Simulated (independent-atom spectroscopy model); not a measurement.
# Ion backscattering of Ba₄Zr₃TiO₁₂

Material: Ba₄Zr₃TiO₁₂, density 5.919 g/cm³ (from a DFT-relaxed cell). Simulated ion backscattering from a thin film (Rutherford cross sections with L'Ecuyer screening, mean atomic weights, no energy loss or resonances); ideal resolution, and atoms about as light as the ion give no peak.

Input settings:

```yaml
task: "rbs"
elements: ["Ba", "Zr", "Ti", "O"]
counts: [4, 3, 1, 12]
density: 5.919   # g/cm^3
ion: "He"
ion_energy: 1.0   # MeV
scattering_angle: 170   # deg
```

Conditions: 1 MeV ⁴He ions, scattering angle 170°.

```tsv
energy (keV)	assignment	relative intensity	kinematic factor	cross section (b/sr)
362	O	5.5	0.3625	0.296
717	Ti	3.9	0.7170	2.50
840	Zr	38.5	0.8401	8.27
891	Ba	100.0	0.8907	16.1
```
